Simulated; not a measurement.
Input file for the program:

Input:
```yaml
crystal:
  lattice:
    - [-3.1239806835, 3.1239806835, 5.8203154833]
    - [3.1239806835, -3.1239806835, 5.8203154833]
    - [3.1239806835, 3.1239806835, -5.8203154833]
  atoms:
    - { symbol: Nb, position: [0.0, 0.0, 0.0] }
    - { symbol: Nb, position: [0.5, 0.5, 0.0] }
    - { symbol: Nb, position: [0.8070093061, 0.3070093061, 0.8391777911] }
    - { symbol: Nb, position: [0.1929906939, 0.6929906939, 0.1608222089] }
    - { symbol: Nb, position: [0.3070093061, 0.467831515, 0.5] }
    - { symbol: Nb, position: [0.6929906939, 0.532168485, 0.5] }
    - { symbol: Nb, position: [0.467831515, 0.967831515, 0.1608222089] }
    - { symbol: Nb, position: [0.532168485, 0.032168485, 0.8391777911] }
    - { symbol: Nb, position: [0.967831515, 0.8070093061, 0.5] }
    - { symbol: Nb, position: [0.032168485, 0.1929906939, 0.5] }
    - { symbol: Si, position: [0.25, 0.25, 0.0] }
    - { symbol: Si, position: [0.75, 0.75, 0.0] }
    - { symbol: B, position: [0.112377725, 0.612377725, 0.72475545] }
    - { symbol: B, position: [0.887622275, 0.387622275, 0.27524455] }
    - { symbol: B, position: [0.612377725, 0.887622275, 0.5] }
    - { symbol: B, position: [0.387622275, 0.112377725, 0.5] }
kpoints:
  mp_grid: { grid: [9, 9, 9] }
  band_path:
    path:
      - [[0.0, 0.0, 0.0], [0.0, 0.0, 0.5], [0.25, 0.25, 0.25], [0.0, 0.5, 0.0], [0.0, 0.0, 0.0], [0.5, 0.5, -0.5], [0.3220217446, 0.6779782554, -0.3220217446]]  # Γ-X-P-N-Γ-M-S
      - [[-0.3220217446, 0.3220217446, 0.3220217446], [0.0, 0.0, 0.0]]  # S_0-Γ
      - [[0.0, 0.0, 0.5], [-0.1440434891, 0.1440434891, 0.5]]  # X-R
      - [[0.5, 0.5, -0.1440434891], [0.5, 0.5, -0.5]]  # G-M
    npoints: 7
hamiltonian:
  xc: r2scan
  pseudopotentials: { paw: { folder: ./paw }, kind: paw }
scf:
  n_extra_bands: 32
  convergence: { dr2_threshold: 0.0000000001 }
  occupations: { method: gaussian, width: 0.05 }
checkpoint: { write: metal.run }
output:
  forces: true
  stress: true
  eigenvalues: true
  cutoff_correction: 700 eV
  dos:
    e_range: [-15.0, 12.0]
    de: 0.05
    nscf_kmesh: { grid: [14, 14, 14] }
    projected: { site_lists: { cell: [B, Nb, Si] } }
```

Output (shortened):

```
Pseudopotential: Nb, paw, valence charge 13
Pseudopotential: Si, paw, valence charge 4
Pseudopotential: B, paw, valence charge 3
Functional definition: r2SCAN
Crystal: 16 atoms, lattice volume = 227.208 Å³
Basis set: ecut = 500 eV, 5753 PW (Γ), exchange–correlation on 216×216×216 points (64 copies of the dense FFT grid, shifted against one another)
Bands: 107, of which v1, the nominal top of the filled ones, is band 75 counted from 1 (74 counted from 0)
Symmetry: 16 space group operations
Space group: I4/mcm (ITA 140), of the structure as read, at distance tolerance 6.1e-5 Å
k-points: 75 of 729
SCF iter   1: F=—  HF=-47562.693548 eV  |F-HF|=—  |Δ(HF+E_count)|=         —  Δρ=1.01e-1  dr2=4.15e1  dr2_τ=1.76e0  ethr=3.10e-3  ⟨swp⟩=5.9  Hψ=32850  notcnv=0  defer=59
preconditioner: auto → Kerker (q_TF=auto, 2.546 Å⁻¹)
SCF iter   2: F=—  HF=-47554.115593 eV  |F-HF|=—  |Δ(HF+E_count)|=    8.58e0  Δρ=5.01e-2  dr2=8.72e0  dr2_τ=4.85e-1  ethr=3.10e-3  ⟨swp⟩=2.9  Hψ=14918  notcnv=0  defer=1904
SCF iter   3: F=—  HF=-47552.459120 eV  |F-HF|=—  |Δ(HF+E_count)|=    1.66e0  Δρ=1.19e-2  dr2=1.93e-1  dr2_τ=2.30e-2  ethr=3.10e-3  ⟨swp⟩=2.6  Hψ=12450  notcnv=0  defer=1901
SCF iter   4: F=—  HF=-47552.538452 eV  |F-HF|=—  |Δ(HF+E_count)|=   7.93e-2  Δρ=2.80e-3  dr2=1.72e-2  dr2_τ=2.65e-3  ethr=1.28e-4  ⟨swp⟩=2.5  Hψ=11786  notcnv=0  defer=1901
SCF iter   5: F=—  HF=-47552.541173 eV  |F-HF|=—  |Δ(HF+E_count)|=   2.72e-3  Δρ=5.28e-4  dr2=1.26e-3  dr2_τ=1.74e-4  ethr=1.15e-5  ⟨swp⟩=2.5  Hψ=11479  notcnv=0  defer=1901
SCF iter   6: F=—  HF=-47552.541201 eV  |F-HF|=—  |Δ(HF+E_count)|=   2.73e-5  Δρ=2.21e-4  dr2=2.09e-4  dr2_τ=1.45e-5  ethr=8.43e-7  ⟨swp⟩=2.8  Hψ=11142  notcnv=0  defer=1901
SCF iter   7: F=—  HF=-47552.541178 eV  |F-HF|=—  |Δ(HF+E_count)|=   2.24e-5  Δρ=3.92e-5  dr2=4.11e-6  dr2_τ=3.93e-7  ethr=1.39e-7  ⟨swp⟩=2.0  Hψ=8341  notcnv=0  defer=1901
SCF iter   8: F=—  HF=-47552.540995 eV  |F-HF|=—  |Δ(HF+E_count)|=   1.83e-4  Δρ=1.00e-5  dr2=3.16e-7  dr2_τ=1.57e-8  ethr=2.74e-9  ⟨swp⟩=2.0  Hψ=9747  notcnv=0  defer=1901
SCF iter  11: F=-47552.540995 eV  HF=-47552.540995 eV  |F-HF|=7.28e-12  |Δ(HF+E_count)|=  2.18e-11  Δρ=4.52e-8  dr2=5.01e-12  dr2_τ=2.94e-13  ethr=1.00e-12  ⟨swp⟩=11.7  Hψ=41214  notcnv=0
SCF 1 converged in 11 iterations: F = -47552.540995 eV  dr2 = 5.01e-12
NSCF: frozen V_eff on 67 k-points
NSCF: frozen V_eff on 244 k-points
SCF converged after 11 iterations
Free energy (F): -47552.540995 eV
Harris-Foulkes:  -47552.540995 eV  (|F-HF|=7.28e-12)
Internal energy: -47552.532684 eV  (E = F + TS)
E sigma→0 (E₀):  -47552.536839 eV
Entropy (-TS):   -0.008311 eV (-0.519 meV/atom)
Estimated correction to a cutoff of 700 eV: -0.036396 eV
Fermi energy:    16.642436 eV
--- Per-component energies (eV) ---
  E_band       = -751.325780
  E_kinetic    = 4000.465488
  E_local      = -7061.296485  (includes V_loc(G=0)·N_el)
  E_nonlocal   = 1008.240769
  E_hartree    = 2427.574595
  E_xc         = -1835.288026
  E_vxc        = -2498.534317  (∫ρ·V_xc dr)
  E_paw        = -32346.328561  (= ΣΔE_a)
  E_vpaw       = -1206.322059  (= ΣTr[D̂ρ^β])
  E_aug_tail   = 0.000257  (compensation charges beyond the density's cutoff)
  E_vtau       = 150.971380  (kinetic-family band-sum trace: ∫τ·v_τ [+ j·A + Jᵃ·Aᵃ] dr)
  E_ewald      = -13743.749784
  E_core_change = -2.150937  (= ΣΔE_core)
  E_smearing   = -0.008311  (= −TS)
  E_closure    =  0.000000  (closes the sum)
  Σ components = -47552.540995   (vs F -47552.540995, Δ=0.00e0)
  [band-id]    e_kinetic+e_local+e_nonlocal+2·e_hartree+e_vxc+e_vpaw+e_augmentation_tail+e_vtau = -751.325778   (vs E_band -751.325780, Δ=2.86e-6)
--- Forces (eV/Å), atoms counted from 1 ---
  atom   1  Nb     0.00000000     0.00000000     0.00000000
  atom   2  Nb     0.00000000     0.00000000     0.00000000
  atom   3  Nb     0.00022685     0.00022685     0.00007734
  atom   4  Nb    -0.00022685    -0.00022685    -0.00007734
  atom   5  Nb    -0.00022685     0.00022685     0.00007734
  atom   6  Nb     0.00022685    -0.00022685    -0.00007734
  atom   7  Nb    -0.00022685    -0.00022685     0.00007734
  atom   8  Nb     0.00022685     0.00022685    -0.00007734
  atom   9  Nb     0.00022685    -0.00022685     0.00007734
  atom  10  Nb    -0.00022685     0.00022685    -0.00007734
  atom  11  Si     0.00000000     0.00000000     0.00000000
  atom  12  Si     0.00000000     0.00000000     0.00000000
  atom  13  B      0.00319022     0.00319022     0.00000000
  atom  14  B     -0.00319022    -0.00319022     0.00000000
  atom  15  B     -0.00319022     0.00319022     0.00000000
  atom  16  B      0.00319022    -0.00319022     0.00000000
  max |Σ_I F_I| component: 1.17e-17 eV/Å
--- Stress (GPa, compression-positive) ---
        0.000501       0.000000       0.000000
        0.000000       0.000501       0.000000
        0.000000       0.000000       0.001606
  P = ⅓ Tr σ = 0.0009 GPa (0.009 kbar)
--- Band table (eV; the first three rows and the last of 75) ---
  k-point 0: bands = ["-39.6930", "-39.5941", "-39.5883", "-39.5748", "-39.5748", "-39.5570", "-39.5556", "-39.5556", "-39.1787", "-39.1414", "-15.5441", "-15.4541", "-15.4541", "-15.3534", "-15.3436", "-15.2249", "-15.2193", "-15.2193", "-15.1130", …
  k-point 1: bands = ["-39.6881", "-39.5950", "-39.5891", "-39.5790", "-39.5749", "-39.5584", "-39.5580", "-39.5519", "-39.1757", "-39.1431", "-15.5271", "-15.4642", "-15.4429", "-15.3471", "-15.3265", "-15.2419", "-15.2407", "-15.2205", "-15.1715", …
  k-point 2: bands = ["-39.6743", "-39.5975", "-39.5962", "-39.5787", "-39.5750", "-39.5655", "-39.5652", "-39.5450", "-39.1684", "-39.1476", "-15.4798", "-15.4674", "-15.4135", "-15.3382", "-15.3164", "-15.3013", "-15.2804", "-15.2030", "-15.1587", …
  k-point 74: bands = ["-39.6430", "-39.6390", "-39.5973", "-39.5916", "-39.5777", "-39.5711", "-39.5394", "-39.5385", "-39.1773", "-39.1384", "-15.4646", "-15.4236", "-15.4104", "-15.3923", "-15.3799", "-15.2674", "-15.2439", "-15.2397", "-15.2040", …
```

Cost: very roughly 10 core-minutes on shared cores.

The first step of the workflow began from a Materials Project structure, measured or hypothetical; the Crystallography Open Database copy checked does not list it. Whether it is the stable phase at ambient conditions was not checked. The cell was relaxed with r²SCAN under the symmetry of its start; its stability against distortions is not shown here. No spin polarisation was allowed. Scalar-relativistic: spin–orbit coupling is off unless named, which matters more the heavier the elements.

Potentials: the earlier of the program's two PAW sets. The files were generated under PBE; for other functionals the program regenerates the frozen cores, and for LDA and PBEsol the local potential too.

The program is a plane-wave DFT code.
